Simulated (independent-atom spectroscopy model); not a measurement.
Model calculation of the refractive index n = 1 − δ + i β from Henke atomic scattering factors, independent atoms; the tables cover 30 eV to 30 keV.

The intended calculation: Li₃Co₃TeO₈, density 4.761 g/cm³, photon energy 8047.8 eV.

Question: This was typed. What does the program do?

```yaml
formula: Li8CoTe3O3
density: 4.761   # g/cm3
photon_energy: 8047.8   # eV
```

Answer: It runs and returns δ = 1.280e-05, β = 1.341e-06. The atom counts were typed in reverse order, Li₈CoTe₃O₃ for Li₃Co₃TeO₈. The sound input gives δ = 1.342e-05 and β = 1.193e-06.
